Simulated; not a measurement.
Relaxation: YSe

Launch command:

```bash
dft run input.yaml --threads 2 --pin off --max-ram 3584MiB --backend cpu --events-out ev --progress --plain --runs-dir out
```

Input:

```yaml
crystal:
  lattice:
    - [0.0, 2.913118, 2.913118]
    - [2.913118, 0.0, 2.913118]
    - [2.913118, 2.913118, 0.0]
  atoms:
    - { symbol: "Y", position: [0.0, 0.0, 0.0] }
    - { symbol: Se, position: [0.5, 0.5, 0.5] }
  symmetry: { tolerance: 0.0003 }
kpoints:
  mp_grid: { grid: [10, 10, 10], shift: [0, 0, 0] }
magnetization:
  spin_polarized: false
scf:
  occupations: { method: fermi_dirac }
  lower_state_search: "off"
hamiltonian:
  pseudopotentials: { kind: paw }
  xc: r2scan
basis:
  ecutwfc: 500
  fft_grid_basis: typed
relax:
  max_steps: 80
  cell: { p_target: 0.0 }
output:
  forces: true
  stress: true
  eigenvalues: true
  bader: true
  populations: true
  elf: true
  write_potential: true
  volumetric_format: npy
  dos:
    e_range: [-12, 8]
    de: 0.05
    projected: { site_lists: { Se: [Se], "Y": ["Y"] } }
checkpoint:
  read: saved_state
```

Origin of the cell: a known structure type with other elements, at an estimated volume, so it need not be a known compound.

The smearing width isn't typed, so it takes its default of 0.1 eV.

The saved state is a converged single point of the same cell.

Steps («new basis» is an SCF on plane waves selected anew at the same cell):

```
step  ΔF (meV/atom)  max force component (eV/Å)  P (GPa)  volume (Å³)  SCF iterations   step was
   1            0.0                       0.000    -2.61        49.44               6   accepted
   2            2.0                       0.000     3.41        46.05               7   rejected
   3           -6.9                       0.000    -0.18        47.91              10   accepted
   4           -7.0                       0.000     0.01        47.81               4   accepted
   5           -6.8                       0.000     0.01        47.81               6  new basis
```

The starting structure.

Space group Fm-3m (No. 225); the run's cell has a = 4.120 Å, b = 4.120 Å, c = 4.120 Å, α = 60.00°, β = 60.00°, γ = 60.00°. Shortest distances: Se–Y 2.91 Å.

The relaxed structure.

Space group Fm-3m (No. 225); the run's cell has a = 4.074 Å, b = 4.074 Å, c = 4.074 Å, α = 60.00°, β = 60.00°, γ = 60.00°. Shortest distances: Se–Y 2.88 Å.

```yaml
crystal:
  lattice:
    - [0.00000, 2.88059, 2.88059]
    - [2.88059, 0.00000, 2.88059]
    - [2.88059, 2.88059, 0.00000]
  atoms:
    - { symbol: Y, position: [0.00000, 0.00000, 0.00000] }
    - { symbol: Se, position: [0.50000, 0.50000, 0.50000] }
```

* Free energy lowered by: 6.8 meV/atom
* Volume change: -3.31 %
* Final pressure: 0.01 GPa
* Relaxation steps listed: 5

Caveats: no moments, though an odd count or open d shells may carry them; the relaxation held the start's symmetry, so the end may be a saddle point.

It ran for 24 s of wall time on 2 CPU thread(s) of a shared host, from a saved density.
